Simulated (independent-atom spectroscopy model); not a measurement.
**Pr₃Si₃Ni: X-ray fluorescence**

Material: Pr₃Si₃Ni, density 5.958 g/cm³ (from a DFT-relaxed cell). Calculated with the Sherman equation for a thick sample under monochromatic light: primary fluorescence only, ideal detector. Only a fixed set of main lines is modelled (Kα, Kβ; from Sc Lℓ, Lη, Lα, Lβ1-4,6,15, Lγ1-3; from Gd Mα and Mβ, which are rough), and Siegbahn partners within 80 eV are merged at their weighted mean. Lines under 1 keV or 0.3 % are left out.

Input settings:

```yaml
task: "xrf"
elements: ["Pr", "Si", "Ni"]
counts: [3, 3, 1]
density: 5.958   # g/cm^3
photon_energy: 8.048   # keV
incidence_angle: 30   # deg
take_off_angle: 60   # deg
```

Conditions: 8.048 keV photons, incidence 30°, take-off 60° from the surface.

```
energy (keV)  assignment  relative intensity  depth (μm)
       1.740    Si Kα1,2                0.68        0.39
       4.453       Pr Lℓ                 3.5         1.6
       4.929       Pr Lη                 1.5         1.8
       5.031    Pr Lα1,2               100.0         1.8
       5.489      Pr Lβ1                58.6         2.0
       5.497      Pr Lβ4                 6.6         2.0
       5.593      Pr Lβ3                10.1         2.0
       5.660      Pr Lβ6                0.99         2.0
       5.851   Pr Lβ2,15                18.4         2.0
       6.327      Pr Lγ1                 8.2         1.6
       6.610    Pr Lγ2,3                 3.0         1.5
```

The depth is the 1/e sampling depth of each line in this geometry.

No peak is listed for Ni: its lines are not excited, lie outside the range or fall under the cut.
